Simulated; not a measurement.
HgTe:
```cif
data_Hg3Te3
_chemical_formula_sum 'Hg3 Te3'
_space_group_name_H-M_alt 'P3221'
_space_group_IT_number 154
_space_group_name_Hall 'P 32 2"'
_cell_length_a 4.74021
_cell_length_b 4.74021
_cell_length_c 10.40288
_cell_angle_alpha 90.000
_cell_angle_beta 90.000
_cell_angle_gamma 120.000
loop_
_atom_site_label
_atom_site_type_symbol
_atom_site_symmetry_multiplicity
_atom_site_Wyckoff_symbol
_atom_site_fract_x
_atom_site_fract_y
_atom_site_fract_z
_atom_site_occupancy
Hg1 Hg 3 a 0.68470 0.68470 0.00000 1
Te1 Te 3 b 0.51165 0.51165 0.50000 1
```

Relaxed with PBE.

Question: Which orbitals make up the states near the band edges in DFT-PBE with PAW potentials?

Answer: Top 1 eV of the valence band: Te 5p 88 %. Bottom 1 eV of the conduction band: Te 5p 51 %, Hg 6s 30 %, outside the projected shells 13 %. Projections are on Löwdin-orthogonalised atomic valence shells; empty p or d shells of many metals are not among them.

Question: Tabulate the density of states.

Answer: States/eV per cell of 6 atoms, in 0.25 eV bins, energy from the valence-band maximum.

| E (eV) | total | Hg 5d | Te 5p | Hg 6s |
|---|---|---|---|---|
| -7.90 | 0.00 | 0.00 | 0.00 | 0.00 |
| -7.65 | 0.00 | 0.00 | 0.00 | 0.00 |
| -7.40 | 4.66 | 3.82 | 0.61 | 0.17 |
| -7.15 | 5.10 | 4.19 | 0.60 | 0.11 |
| -6.90 | 14.07 | 12.60 | 1.01 | 0.10 |
| -6.65 | 46.28 | 44.47 | 1.25 | 0.15 |
| -6.40 | 44.51 | 43.76 | 0.38 | 0.08 |
| -6.15 | 5.36 | 4.70 | 0.12 | 0.07 |
| -5.90 | 0.01 | 0.01 | 0.00 | 0.00 |
| -5.65 | 0.00 | 0.00 | 0.00 | 0.00 |
| -5.40 | 0.00 | 0.00 | 0.00 | 0.00 |
| -5.15 | 0.00 | 0.00 | 0.00 | 0.00 |
| -4.90 | 1.17 | 0.14 | 0.46 | 0.54 |
| -4.65 | 5.51 | 0.68 | 2.09 | 2.59 |
| -4.40 | 6.48 | 0.79 | 2.37 | 3.06 |
| -4.15 | 3.27 | 0.28 | 1.26 | 1.53 |
| -3.90 | 3.41 | 0.18 | 1.46 | 1.51 |
| -3.65 | 2.42 | 0.11 | 1.06 | 1.00 |
| -3.40 | 0.76 | 0.02 | 0.34 | 0.29 |
| -3.15 | 1.45 | 0.03 | 1.05 | 0.25 |
| -2.90 | 2.30 | 0.06 | 1.92 | 0.19 |
| -2.65 | 2.36 | 0.06 | 2.02 | 0.15 |
| -2.40 | 2.99 | 0.08 | 2.63 | 0.13 |
| -2.15 | 4.03 | 0.11 | 3.59 | 0.13 |
| -1.90 | 5.86 | 0.18 | 5.20 | 0.19 |
| -1.65 | 4.87 | 0.16 | 4.33 | 0.15 |
| -1.40 | 5.83 | 0.20 | 5.20 | 0.15 |
| -1.15 | 5.11 | 0.19 | 4.53 | 0.14 |
| -0.90 | 4.65 | 0.20 | 4.08 | 0.15 |
| -0.65 | 5.84 | 0.24 | 5.05 | 0.25 |
| -0.40 | 2.70 | 0.12 | 2.40 | 0.07 |
| -0.15 | 0.99 | 0.04 | 0.90 | 0.02 |
| 0.10 | 0.00 | 0.00 | 0.00 | 0.00 |
| 0.35 | 0.00 | 0.00 | 0.00 | 0.00 |
| 0.60 | 0.00 | 0.00 | 0.00 | 0.00 |
| 0.85 | 0.15 | 0.01 | 0.09 | 0.04 |
| 1.10 | 2.08 | 0.06 | 1.06 | 0.59 |
| 1.35 | 5.27 | 0.13 | 2.70 | 1.60 |
| 1.60 | 4.59 | 0.11 | 2.37 | 1.39 |
| 1.85 | 3.72 | 0.08 | 1.93 | 1.22 |
| 2.10 | 6.20 | 0.12 | 3.03 | 2.11 |
| 2.35 | 1.99 | 0.03 | 0.88 | 0.67 |
| 2.60 | 0.63 | 0.00 | 0.08 | 0.05 |
| 2.85 | 1.87 | 0.01 | 0.13 | 0.07 |
| 3.10 | 2.48 | 0.01 | 0.12 | 0.05 |
| 3.35 | 1.49 | 0.00 | 0.09 | 0.03 |
| 3.60 | 1.76 | 0.00 | 0.09 | 0.03 |
| 3.85 | 3.93 | 0.01 | 0.17 | 0.07 |
| 4.10 | 4.76 | 0.01 | 0.21 | 0.10 |
| 4.35 | 4.33 | 0.01 | 0.17 | 0.09 |
| 4.60 | 5.43 | 0.01 | 0.24 | 0.12 |
| 4.85 | 3.64 | 0.01 | 0.16 | 0.08 |
| 5.10 | 3.77 | 0.01 | 0.20 | 0.12 |
| 5.35 | 3.13 | 0.01 | 0.13 | 0.08 |

Space group P3_221. The first step of the workflow began from a Materials Project structure, measured or hypothetical; the Crystallography Open Database copy checked does not list it. It is not the phase usual at ambient conditions (space group No. 216). Symmetry was held in the PBE relaxation; of distortions, only those at the zone centre were tested. Spin–orbit coupling is left out wherever it is not named.

Potentials: the later of the program's two PAW sets.
